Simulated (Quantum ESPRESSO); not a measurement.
**How field gradients follow strain in KI (Fm-3m)**

```
CELL_PARAMETERS angstrom
      0.00000     3.54243     3.54243
      3.54243     0.00000     3.54243
      3.54243     3.54243     0.00000
ATOMIC_POSITIONS crystal
  K  0.00000 0.00000 0.00000
  I  0.50000 0.50000 0.50000
```
The cell was made here from a computed Materials Project entry: atoms relaxed in the unchanged cell (PBE without dispersion, pw.x of a modified build of Quantum ESPRESSO, symmetry kept). The parent is KI in Fm-3m. Stability against distortions was not tested.

The last row's change in full: strained by +2 % along the cube axis and by -1 % across it, atoms relaxed (PBE, pw.x of Quantum ESPRESSO); the other rows go along the same path.

Method: field gradients by the PAW reconstruction of the field gradient on a scalar-relativistic PBE ground state (Quantum ESPRESSO, JTH datasets), 20 Ha, k-mesh 6×6×6 through Γ. Values are those of the named site's first atom. Cores are frozen. Against all-electron runs on small test molecules, this scheme's |Vzz| missed by +10 % on K. I had no test against all-electron runs. Spin–orbit coupling is left out, a limit on I.

| axial strain (%) | Vzz K (a.u.) | Vzz I (a.u.) |
|---|---|---|
| -2 | -0.046 | -0.071 |
| -1 | -0.023 | -0.034 |
| 0 | 0.000 | 0.000 |
| +1 | 0.022 | 0.031 |
| +2 | 0.043 | 0.059 |

As single numbers, gradients under 0.02 a.u. lie near what cutoff and mesh leave (some 0.003 a.u. in our sweeps); these rows share cutoff and mesh counts, so their differences are steadier.
